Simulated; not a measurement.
# HfTa₃N₂ and its competing phases

These are results of an electronic-structure code, DFT PBE, scalar-relativistic, plane waves, PAW, not measurements. Settings: cutoff 420 eV, Γ-centred meshes spaced at most about 0.3 Å⁻¹, and about 0.25 Å⁻¹ or finer for metals (2π included), Gaussian smearing. No spin polarisation.

Energies over the elements count from the elements' standard structures at the same level (N₂ as a molecule), with no fitted energy shifts.

Temperature and zero-point effects are left out. These runs have no spin–orbit coupling, which can matter for Hf and Ta. A magnetic state wasn't ruled out in cells without spin, among them HfTa3N2 P6/mmm.

The competitors are the elements and 15 reference phases of this chemical system (from databases or known types, among them Hf2N, Hf3N2, Hf3N4, Hf3Ta, Hf4N3, HfN, HfTa, HfTaN2), relaxed at the same level; other known phases may be missing.

The candidate was reached from: ScCo3B2 type (P6/mmm).

```
CELL_PARAMETERS angstrom
5.90147 0.00000 0.00000
-2.95073 5.11082 0.00000
0.00000 0.00000 2.85071
ATOMIC_POSITIONS crystal
Hf 0.00000 0.00000 0.00000
Ta 0.50000 0.00000 0.50000
Ta 0.50000 0.50000 0.50000
Ta 0.00000 0.50000 0.50000
N 0.33333 0.66667 0.00000
N 0.66667 0.33333 0.00000
```

Problem. Where does it stand against these competitors?

Solution. Not stable. Its formation energy is -0.393 eV/atom. The lowest competing mixture at this composition is this:

| phase | space group | source | share of atoms | ΔE_f (eV/atom) |
| --- | --- | --- | --- | --- |
| Ta | - | element | 0.1667 | -0.0011 |
| HfN | Fm-3m (No. 225) | textbook type | 0.3333 | -1.657 |
| Ta2N | P-31m (No. 162) | Materials Project | 0.5000 | -0.913 |

The lowest database cell of Ta (-0.0011) lies slightly below the reference, hence the non-zero entry.

The mixture lies at -1.009 eV/atom, and the candidate lies 0.62 eV/atom above it. The candidate matches no cell in the subsets of the Crystallography Open Database and the Materials Project at hand. The margin is far too high for a likely synthesis.
